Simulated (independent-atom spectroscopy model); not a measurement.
# Ca₅Ti₂N₆: electron backscattering and penetration

Material: Ca₅Ti₂N₆, density 2.983 g/cm³ (from a DFT-relaxed cell). Simulated by single-scattering Monte Carlo in a thick homogeneous target (6000 tracks per energy, so values carry statistical noise): Dirac partial-wave elastic cross sections of free atoms and continuous slowing down by the Joy-Luo formula, without straggling or secondary electrons. Tracks are followed down to 3 % of the beam energy or 100 eV, whichever is larger.

Beam tilt 30° from the normal.

```
beam (keV)  backscatter coefficient  mean exit energy / beam energy  depth holding 99 % of tracks (nm)  median deposition depth (nm)  radius holding 90 % of exits (nm)
         7                     0.25                            0.65                                470                           150                                300
        25                     0.24                            0.65                               4100                          1400                               2700
        50                     0.24                            0.65                              14000                          4600                               8600
```

Run: 3.1 s of CPU time on 1 thread of Intel(R) Xeon(R) Processor @ 2.60GHz (shared host), peak memory 0.87 GiB.
